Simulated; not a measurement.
In PBE (plane waves, PAW), TiPt in the CsCl type structure (Pm-3m) relaxes to a = 3.180 Å. Its formation energy from the elements is -0.78 eV/atom, with no fitted shifts.

Electronic character: metallic (no gap).

The bulk modulus is 183 GPa.

The workflow started from an entry of the Crystallography Open Database (COD). Whether it is the stable phase at ambient conditions was not checked. The cell was relaxed with PBE under the symmetry of its start; its stability against distortions is not shown here. The run is not spin-polarised. The references are the lowest solids computed at this level, not always the standard phases. Scalar-relativistic: spin–orbit coupling is off unless named, which matters more the heavier the elements.

Potentials: the later of the program's two PAW sets.
